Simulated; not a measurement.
Space group P6/mmm (No. 191); a = b = 3.975 Å, c = 4.706 Å, α = β = 90.00°, γ = 120.00°

```csv
atom,site,symmetry,x,y,z
Co,1a,6/mmm,0.0000,0.0000,0.0000
Si,2d,-6m2,0.3333,0.6667,0.5000
```

How many optical modes are there at Γ, of which symmetry, and which show in IR and Raman spectra?

Point group 6/mmm, 3 atoms in the primitive cell, 9 modes. Γ = B1g + E2g + 2A2u + 2E1u. Acoustic: A2u + E1u. IR active: A2u + E1u. Raman active: E2g. Silent: B1g. (Labels as in phonopy's character tables, standard setting.)

State what symmetry allows for the dielectric, piezoelectric and elastic tensors.


```
Quantity                                                                               Result
------------------------  -------------------------------------------------------------------
Point group                                                                             6/mmm
Centre of inversion                                                                       yes
Chiral (Sohncke) group                                                                     no
Spontaneous polarisation                                                            forbidden
Dielectric tensor                                       2 independent; non-zero ε11, ε22, ε33
Piezoelectric tensor                                                                 all zero
Elastic tensor            5 independent; non-zero C11, C12, C13, C22, C23, C33, C44, C55, C66
```

(Cartesian frame: a along x, b in the xy plane; Voigt indices.)

Cell and atoms are relaxed ones (PBE+D3(BJ), magnetic, in a state not proven the lowest). This is a model phase: the elements were set into a structure type, and it need not exist. By spglib and pymatgen, symprec 0.01 Å.
